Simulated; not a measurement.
Q: Si (β-Sn type, space group No. 141) is relaxed with DFT-LDA with PAW potentials. What lattice parameters of the conventional cell result?

A: a = 4.765 Å, c = 2.610 Å.

Q: Is it a metal or does it have a gap at this level?

A: No gap at this level.

Space group I4_1/amd (β-Sn type). This is a known high-pressure phase of the composition, computed here at zero pressure and temperature. Symmetry was held in the LDA relaxation; of distortions, only those at the zone centre were tested.

Potentials: the later of the program's two PAW sets.
